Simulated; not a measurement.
A starting guess for BeS:

```xyz
4
Lattice="3.3811 0.0000 0.0000 -1.6905 2.9281 0.0000 0.0000 0.0000 4.7124" Properties=species:S:1:pos:R:3 pbc="T T T"
Be     0.0000     0.0000     0.0000
Be     0.0000     0.0000     2.3562
S      0.0000     1.9521     1.1781
S      1.6905     0.9760     3.5343
```

What pressure does the unnamed program at the PBEsol level (PAW) find here?

4.4 GPa.

Cell and atoms are relaxed under the start's symmetry. What changes?

The volume grows by 3.4 % and the energy changes by -86 meV/atom; space group P6_3/mmc. Structure at the end of this first relaxation, on a coarse k-mesh:
```xyz
4
Lattice="3.2715 0.0000 0.0000 -1.6358 2.8332 0.0000 0.0000 0.0000 5.2065" Properties=species:S:1:pos:R:3 pbc="T T T"
Be     0.0000     0.0000     0.0000
Be     0.0000     0.0000     2.6032
S      0.0000     1.8888     1.3016
S      1.6358     0.9444     3.9048
```

This is a known high-pressure phase of the composition, computed here at zero pressure and temperature. The PBEsol relaxation kept the symmetry of its start. At this level the phase is dynamically unstable (imaginary phonons).

Potentials: the later of the program's two PAW sets.
